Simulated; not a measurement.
Consider the following.

Al2O:
```cif
data_Al2O
_chemical_formula_sum 'Al2 O1'
_space_group_name_H-M_alt 'P 1'
_space_group_IT_number 1
_cell_length_a 3.96909
_cell_length_b 3.96909
_cell_length_c 3.96909
_cell_angle_alpha 60.000
_cell_angle_beta 60.000
_cell_angle_gamma 60.000
loop_
_space_group_symop_operation_xyz
  'x, y, z'
loop_
_atom_site_label
_atom_site_type_symbol
_atom_site_fract_x
_atom_site_fract_y
_atom_site_fract_z
_atom_site_occupancy
Al1 Al 0.25000 0.25000 0.25000 1
Al2 Al 0.75000 0.75000 0.75000 1
O1 O 0.00000 0.00000 0.00000 1
```

This is the PBEsol-relaxed structure.

### Question
All from PBEsol in a plane-wave PAW code, unless another level is named. Predict the highest zone-centre frequency.

### Answer
206 cm^-1.

### Question
And the bulk modulus (Birch–Murnaghan fit)?

### Answer
67.4 GPa.

Space group Fm-3m (anti-fluorite). The start of the workflow was typed in or built on a structure type; the Crystallography Open Database files this formula in space group No. 225, but the cells were not matched. Its standing as an ambient phase is unchecked. The cell was relaxed with PBEsol under the symmetry of its start. At this level the phase is dynamically unstable (imaginary phonons). As this level gives no gap, phonon frequencies hold no LO–TO term and depend on the k-mesh and smearing (Fermi–Dirac, 0.1 eV here). On the denser mesh and wider smearing of the elastic run this cell carries a stress of 0.4 GPa.

Potentials: the earlier of the program's two PAW sets. The files were generated under PBE; for other functionals the program regenerates the frozen cores, and for LDA and PBEsol the local potential too.
